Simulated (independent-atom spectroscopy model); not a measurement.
# X-ray reflectivity of CeO₂ / GaN

Calculated: specular X-ray reflectivity by Parratt recursion with Névot-Croce roughness and Henke factors; no beam divergence or background; θ is the grazing angle of incidence, not 2θ. Photon energy 8047.8 eV; layers from the top.

| layer | density (g/cm³) | thickness (nm) | roughness of its top (nm) |
| --- | --- | --- | --- |
| CeO₂ | 6.91 | 2.59 | 0.31 |
| GaN | 6.15 | substrate | 0.55 |

```tsv
θ (°)	log₁₀ R
0.1	-0.03
0.15	-0.04
0.2	-0.06
0.25	-0.09
0.3	-0.13
0.35	-0.61
0.4	-1.15
0.45	-1.47
0.5	-1.71
0.55	-1.90
0.6	-2.07
0.65	-2.21
0.7	-2.34
0.75	-2.46
0.8	-2.57
0.85	-2.67
0.9	-2.77
0.95	-2.87
1	-2.96
1.05	-3.06
1.1	-3.15
1.15	-3.24
1.2	-3.33
1.25	-3.42
1.3	-3.51
1.35	-3.60
1.4	-3.69
1.45	-3.78
1.5	-3.87
1.55	-3.95
1.6	-4.04
1.65	-4.12
1.7	-4.20
1.75	-4.27
1.8	-4.34
1.85	-4.41
1.9	-4.48
1.95	-4.54
2	-4.60
2.05	-4.66
```

The reflectivity stays below one half from 0.35° on. Away from its ends the grid shows no minima deeper than 0.02 in log₁₀ R, and log₁₀ R is -4.7 at 2.05°.
